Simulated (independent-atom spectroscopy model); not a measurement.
Simulated: angle-resolved photoelectron peak ratio of a uniform film on a substrate, with effective attenuation lengths from TPP-2M inelastic mean free paths (nominal band gaps) corrected for elastic scattering by the single-scattering albedo, Dirac-Hartree-Slater cross sections, magic-angle geometry in the dipole approximation. Angles are from the surface normal. Film Hf (11.74 g/cm³) on Si (2.33 g/cm³), photon energy 9251.7 eV, peaks Hf 3p3/2 (film) and Si 1s (substrate).

Attenuation lengths: 8.85 nm for the film peak in the film, 9.15 nm for the substrate peak in the film and 12.1 nm in the substrate.

Question: The model is R = R∞·[1 − exp(−d/(L_f cos θ))]/exp(−d/(L_s cos θ)), with L_f and L_s the lengths of the film and substrate peaks in the film, and R∞ = 2.561 the ratio of the two bulk signals. How thick is the film?

```csv
emission angle (°),film/substrate ratio
0,58.6
10,61.6
20,72.3
30,97.1
40,158
45,224
```

Answer: d = 29 nm. At normal emission 1 − exp(−d/L_f) = 0.962 and exp(−d/L_s) = 0.0421, which gives R ≈ 58.6.
